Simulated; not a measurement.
Polymorphs of Sn, each relaxed with the unnamed program at the PBEsol level (PAW):

A: I4/mmm (hypothetical framework, 4 atoms per primitive cell), a = 8.000 Å, b = 8.000 Å, c = 4.627 Å, α = 90.00°, β = 90.00°, γ = 90.00°

B: simple hexagonal (P6/mmm), a = b = 3.208 Å, c = 3.016 Å, α = β = 90.00°, γ = 120.00°

C: Im-3m (hypothetical framework, not bcc; 6 atoms per primitive cell), a = b = c = 8.0676 Å, α = β = γ = 90.00°

D: R-3, a = 11.2885 Å, b = 11.2885 Å, c = 6.5636 Å, α = 90.00°, β = 90.00°, γ = 120.00°

E: diamond (Fd-3m), a = 6.541 Å, b = 6.541 Å, c = 6.541 Å, α = 90.00°, β = 90.00°, γ = 90.00°

Problem. Put the candidates in order of energy per atom at 0 K, lowest first, for PBEsol.

Solution. B (+0 meV/atom), E (+29 meV/atom), D (+72 meV/atom), A (+106 meV/atom), C (+195 meV/atom)

Built on a structure type that need not be the filed one of that space group: A; C. Typed or built starts, not in the databases checked: B; D. Not the usual ambient phase: A; B; C; D; E. All cells were relaxed under the symmetry of their starts (and spin orders); stability against distortions was not tested throughout. In experiment the diamond form (E, α-tin) is the stable one at low temperature, so PBEsol misplaces it above B here. Scalar-relativistic: spin–orbit coupling is off unless named, which matters more the heavier the elements.

Energies hold the estimated change up to a 700 eV cutoff; steps of a few meV lie near the error of the meshes.

Potentials: the earlier of the program's two PAW sets. The files were generated under PBE; for other functionals the program regenerates the frozen cores, and for LDA and PBEsol the local potential too.
